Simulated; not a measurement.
## LaTiO3: settings compared

Input:

```yaml
crystal:
  lattice:
    - [3.872466, 0.000155, 0.000198]
    - [0.000155, 3.872027, -1.1e-05]
    - [0.000198, -1.1e-05, 3.872359]
  atoms:
    - { symbol: O, position: [0.513645, 0.453841, 0.058373] }
    - { symbol: O, position: [0.00302, 0.54605, 0.510499] }
    - { symbol: O, position: [0.478784, 0.018827, 0.534893] }
    - { symbol: Ti, position: [0.458568, 0.483135, 0.5295] }
    - { symbol: La, position: [0.007156, 0.027032, 0.012982] }
kpoints:
  mp_grid: { grid: [5, 5, 5], shift: [0.5, 0.5, 0.5] }
magnetization:
  spin_polarized: true
scf:
  occupations: { method: cold, width: 0.0424 }
hamiltonian:
  pseudopotentials: { kind: paw }
  xc: pbe
  hubbard:
    projectors: all-electron-ortho-atomic
    sites: [{ species: Ti, l: d, u_eff: 2.06 }]
basis:
  ecutwfc: 420
output:
  forces: true
  stress: true
  eigenvalues: true
```

The command:

```bash
dft run input.yaml --threads 1 --pin off --max-ram 2560MiB --backend cpu --events-out ev --progress --plain --runs-dir out
```

Origin of the cell: a strained cell with displaced atoms, so it need not be a known compound.

Output of this run (shortened):

```
O: projections on atomic orbitals take those of the free atom [He] 2s2 2p4, of charge +0.00 (hamiltonian.pseudopotentials.projection_atoms); the dataset's partial waves leave at most 1.9e-8 o […]
Ti: projections on atomic orbitals take those of the free atom [Ne] 3s2 3p6 3d2 4s2, of charge +0.00 (hamiltonian.pseudopotentials.projection_atoms); the dataset's partial waves leave at most […]
La: projections on atomic orbitals take those of the free atom [Kr 4d10] 4f0 5s2 5p6 5d1 6s2, of charge +0.00 (hamiltonian.pseudopotentials.projection_atoms); the dataset's partial waves leav […]
band count auto-derived: 27 (N_el = 41.0; filled up to band 21; 26 by the electrons, moments and atoms)
Pseudopotentials: kind: paw
Pseudopotential: O, paw, valence charge 6, recommended cutoff 420 eV (normal), O.paw
Pseudopotential: Ti, paw, valence charge 12, recommended cutoff 420 eV (normal), Ti.paw
Pseudopotential: La, paw, valence charge 11, recommended cutoff 420 eV (normal), La.paw
Functional definition: PBE
  exchange = pbe_x(kappa = kappa, mu = beta*pi^2/3)
  correlation = pbe_c(beta = beta)
Crystal: 5 atoms, lattice volume = 58.063 Å³
[… 11 lines left out …]
Initial density: superposition of atomic densities (chi_scale 0.1, normalization cell, long waves kept (reshape's long-wave potential 0.00 eV rms))
Functional: x = pbe(κ = 0.804, μ = 0.219515), c = pbe(β = 0.066725)
SCF iter   1: F=—  HF=-10457.882731 eV  Δρ=3.51e-2  dr2=3.61e0  dr2_m=0.00e0  M=0.000 μB ∫|m|=0.000 μB
SCF iter   2: F=—  HF=-10457.310651 eV  S|Δr|=    1.73e1  Δρ=2.89e-2  dr2=6.05e-1  dr2_m=2.05e-1  M=1.000 μB ∫|m|=1.000 μB  defer=44
SCF iter   3: F=—  HF=-10457.514651 eV  Δρ=2.26e-2  dr2=6.13e-1  dr2_m=5.88e-2  M=0.391 μB ∫|m|=0.449 μB  defer=101
SCF iter   4: F=—  HF=-10457.540855 eV  S|Δr|=    0.00e0  Δρ=1.66e-2  dr2=3.52e-1  dr2_m=3.46e-2  M=0.365 μB ∫|m|=0.413 μB  defer=168
SCF iter   5: F=—  HF=-10457.583335 eV  S|Δr|=    0.00e0  Δρ=4.26e-3  dr2=4.08e-2  dr2_m=2.51e-4  M=0.295 μB ∫|m|=0.332 μB  defer=177
[… 7 lines left out …]
SCF iter  13: F=—  HF=-10457.583330 eV  S|Δr|=    0.00e0  Δρ=9.33e-6  dr2=1.19e-7  dr2_m=1.03e-8  M=0.246 μB ∫|m|=0.272 μB
SCF iter  14: F=—  HF=-10457.583330 eV  S|Δr|=    0.00e0  Δρ=5.88e-6  dr2=3.30e-8  dr2_m=4.30e-9  M=0.246 μB ∫|m|=0.272 μB
SCF iter  15: F=—  HF=-10457.583330 eV  S|Δr|=    0.00e0  Δρ=2.50e-6  dr2=6.15e-9  dr2_m=9.40e-10  M=0.246 μB ∫|m|=0.272 μB
SCF iter  16: F=—  HF=-10457.583330 eV  S|Δr|=    0.00e0  Δρ=1.17e-6  dr2=9.59e-10  dr2_m=2.21e-10  M=0.246 μB ∫|m|=0.272 μB
SCF iter  17: F=-10457.583330 eV  HF=-10457.583330 eV  S|Δr|=    0.00e0  Δρ=6.65e-7  dr2=5.67e-10  dr2_m=3.78e-11  M=0.246 μB ∫|m|=0.272 μB
SCF 1 converged in 17 iterations: F = -10457.583330 eV  dr2 = 5.67e-10
this state was not tested for a lower state beside it, because cold or Methfessel-Paxton smearing, or corrected tetrahedra, fill the levels in a way that the test cannot read (fill_not_monotonic; see scf.lower_state_search)
SCF converged after 17 iterations
Magnetization: 0.2460 μB (20.6230 up, 20.3770 down)
Absolute magnetization: 0.2718 μB (∫|ρ↑−ρ↓|, with the PAW one-centre terms)
Spin contamination: 0.0079 ħ² per cell (⟨S²⟩ above its minimum at these occupations)
Per-site moments (μB) at R_I (Å): [(-0.002876, 0.759113), (-0.002898, 0.735216), (-0.004654, 0.742348), (0.112628, 0.735216), (0.033463, 1.044674)]
Free energy (F): -10457.583330 eV
Harris-Foulkes:  -10457.583330 eV  (|F-HF|=3.93e-10)
Internal energy: -10457.583489 eV  (E = F + TS)
E sigma→0 (E₀):  -10457.583383 eV
Entropy (-TS):   0.000158 eV (0.032 meV/atom)
Fermi energy:    16.427925 eV
--- Per-component energies (eV) ---
  E_band       = -67.830395
  E_kinetic    = 1004.111226
  E_local      = -2031.790080  (includes V_loc(G=0)·N_el)
  E_nonlocal   = 248.644785
  E_hartree    = 806.629195
  E_xc         = -463.424583
  E_vxc        = -559.249287  (∫ρ·V_xc dr)
  E_hubbard    = 1.916763  (on-site DFT+U / exact-exchange correction)
  E_vhub       = 1.237923  (the Hubbard potential's part of the band-sum identity)
  E_paw        = -6940.813528  (= ΣΔE_a)
  E_vpaw       = -344.050849  (= ΣTr[D̂ρ^β])
  E_aug_tail   = 0.007498  (compensation charges beyond the density's cutoff)
  E_ewald      = -3082.864765
[… 5 lines left out …]
  atom   2  O     -2.890049    -0.191214     0.552979
  atom   3  O      0.218234    -2.771070     0.393632
  atom   4  Ti     3.514706     2.820261     1.520988
  atom   5  La    -0.465263    -0.500625     0.348434
  max |Σ_I F_I| component: 9.38e-6 eV/Å
--- Stress (GPa, compression-positive) ---
       21.525705      -2.339351      -0.087584
       -2.339351      22.074062       0.155768
       -0.087585       0.155768      20.192461
  P = ⅓ Tr σ = 21.2641 GPa (212.641 kbar)
Occupation matrices written to <dir>
```

The same input was run again with these changes:

1. `scf.convergence.dr2_threshold` default → 0.0001
2. `magnetization` { spin_polarized: true } → default (starts: off); `kpoints.mp_grid.grid` [5, 5, 5] → [4, 4, 4]; `basis.xc_grid` default → 4; typed moments: none
3. `scf.mixing.preconditioner` default → ldos; `hamiltonian.xc` pbe → r2scan; `hamiltonian.hubbard` { projectors: all-electron-ortho-atomic, sites: [{ species: Ti, l: d, u_eff: 2.06 }] } → { sites: [{ species: La, l: f, u_eff: 1.0 }], double_counting: fll }
4. `hamiltonian.xc` pbe → pbesol; `scf.occupations.width` 0.0424 → default; `scf.occupations.method` cold → tetrahedron_uncorrected

| run | end | SCF iterations | P (GPa) | max force component (eV/Å) | moment (μB) | ΔE(σ→0) (meV/atom) |
| --- | --- | --- | --- | --- | --- | --- |
| base | converged | 17 | 21.26 | 3.515 | 0.25 | 0 |
| 1 | converged | 12 | 21.27 | 3.514 | 0.25 | 0.00 |
| 2 | converged | 10 | 21.12 | 3.421 | – | -5.24 |
| 3 | converged | 14 | 17.86 | 3.729 | 0.00 | – |
| 4 | converged | 24 | 14.33 | 3.240 | 0.42 | – |

Energies are compared only where functional, datasets, charge and starting cell are the same.

Not properties of the system: run 2 (too coarse or loose: spin switched off, `kpoints.mp_grid.grid` = [4, 4, 4]).

Caveats of the base run: no spin-orbit coupling, though heavy elements are present; spin is on but no moment was typed; the k mesh is coarse if the cell is a metal.

Run 1: the SCF threshold is loose for forces.
Run 2: no moments, though an odd count or open d shells may carry them.
Run 3: no moments, though an odd count or open d shells may carry them; the cutoff lies below the datasets' advice.
Run 4: one start, so the magnetic state may not be the lowest.

The base run ran for 26 s on 1 thread of Intel(R) Xeon(R) 6975P-C (Granite Rapids) (shared host), peak memory 0.65 GiB, from the program's own first density.
